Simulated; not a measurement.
MgGa2O4:
```cif
data_Ga16Mg8O32
_chemical_formula_sum 'Ga16 Mg8 O32'
_space_group_name_H-M_alt 'Fd-3m :1'
_space_group_IT_number 227
_space_group_name_Hall 'F 4d 2 3 -1d'
_cell_length_a 8.44947
_cell_length_b 8.44947
_cell_length_c 8.44947
_cell_angle_alpha 90.000
_cell_angle_beta 90.000
_cell_angle_gamma 90.000
loop_
_atom_site_label
_atom_site_type_symbol
_atom_site_symmetry_multiplicity
_atom_site_Wyckoff_symbol
_atom_site_fract_x
_atom_site_fract_y
_atom_site_fract_z
_atom_site_occupancy
Ga1 Ga 16 c 0.12500 0.12500 0.12500 1
Mg1 Mg 8 b 0.50000 0.50000 0.50000 1
O1 O 32 e 0.36393 0.36393 0.36393 1
```
(The calculation used a cell of 14 atoms; values per cell refer to that cell.)

Relaxed with PBE. Independent-particle spectrum: no excitons, no local fields, no scissors shift; 0.1 eV broadening; ε₁ of the summed bands alone.

### Question
Tabulate the dielectric function from PBE in a plane-wave PAW code.

### Answer


```csv
E (eV),ε₁ xx,ε₂ xx
0.0,3.71,0.00
0.4,3.72,0.00
0.8,3.74,0.00
1.2,3.77,0.00
1.6,3.83,0.00
2.0,3.90,0.00
2.4,4.01,0.00
2.8,4.16,0.00
3.2,4.41,0.00
3.6,4.99,0.35
4.0,4.83,0.90
4.4,4.70,1.14
4.8,4.62,1.31
5.2,4.59,1.46
5.6,4.59,1.63
6.0,4.43,1.92
6.4,4.65,1.70
6.8,4.72,2.12
7.2,5.72,2.26
7.6,5.77,3.59
8.0,5.01,5.29
8.4,2.93,5.44
8.8,1.33,4.20
9.2,1.94,3.79
9.6,1.27,4.02
10.0,1.47,2.93
10.4,2.40,2.92
10.8,2.02,4.25
11.2,0.18,4.59
11.6,-0.38,2.85
12.0,0.69,2.31
```

With all bands, ε∞ without local fields is 3.90. DFPT, with local fields, gives 3.75.

Symmetry was held in the PBE relaxation. Scalar-relativistic: spin–orbit coupling is off unless named, which matters more the heavier the elements.

Potentials: the later of the program's two PAW sets.
